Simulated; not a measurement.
Hf: structures and their energies

22 relaxations of Hf ended in 15 distinct structures; the lowest 14 are listed. Level of theory: r2SCAN (plane waves to 500 eV, PAW, scalar-relativistic).

```tsv
#	space group	Pearson	type	E − E(lowest) (eV/atom)	V (Å³/atom)	coordination	runs ending here
1	P6₃/mmc	hP2	hcp (Mg type)	0.00	22.35	Hf 12 (anticuboctahedral)	5
2	P6/mmm	hP3	ω type (as in Ti)	0.03	22.06	–	1
3	P6₃/mmc	hP4	AFLOW prototype A_hP4_194_ac (A3', as in La)	0.06	22.51	–	1
4	Fm-3m	cF4	fcc (Cu type)	0.09	22.45	Hf 12 (cuboctahedral)	1
5	I-43d	cI16	AFLOW prototype A_cI16_220_c (as in Li)	0.11	22.42	–	1
6	Pa-3	cP8	–	0.16	22.41	–	1
7	I4/mmm	tI2	AFLOW prototype A_tI2_139_a (A_a)	0.18	22.17	–	1
8	Fddd	oF8	AFLOW prototype A_oF8_70_a	0.19	22.23	–	1
9	Im-3m	cI2	bcc (W type)	0.21	22.16	Hf 8 (cubic)+6	4
10	Pm-3n	cP8	–	0.28	22.40	–	1
11	I4₁/amd	tI4	AFLOW prototype A_tI4_141_a (A5, as in Sn)	0.72	22.86	–	1
12	Pm-3m	cP1	simple cubic type	1.20	24.25	Hf 6 (octahedral)	1
13	P4₂/mmc	tP4	–	1.33	33.35	–	1
14	Ia-3d	cI16	–	2.00	26.14	–	1
```

Coordination numbers (neighbours up to the widest gap in distance over summed covalent radii, below 1.35; n+m marks a second, longer set). All are gapless at this level. P6₃/mmc, hP2, hcp (Mg type) is the lowest of the structures calculated here.

Space group P6₃/mmc (No. 194); a = b = 3.1978 Å, c = 5.0473 Å, α = β = 90.00°, γ = 120.00°

| atom | site | symmetry | x | y | z |
|---|---|---|---|---|---|
| Hf | 2c | -6m2 | 0.3333 | 0.6667 | 0.2500 |

Probably no minimum, since a slightly shaken restart fell lower: I4/mmm, tI2, AFLOW prototype A_tI2_139_a (A_a) (by 0.18 eV/atom, to P6₃/mmc). Each run could gain symmetry but not lose that of its start, so entries can be saddle points. From databases, or of a type measured for this composition: P6₃/mmc, hP2, hcp (Mg type); Fm-3m, cF4, fcc (Cu type); Im-3m, cI2, bcc (W type). P6/mmm, hP3 is the ω structure, which Hf takes under high pressure. The others are generated cells (placed on structure types, drawn at random, substituted or restacked) that were not matched to a known phase here. Static energies at zero pressure. Each cell has its own k-point mesh; energy differences are given only to the digits this allows. No spin polarisation in the result.
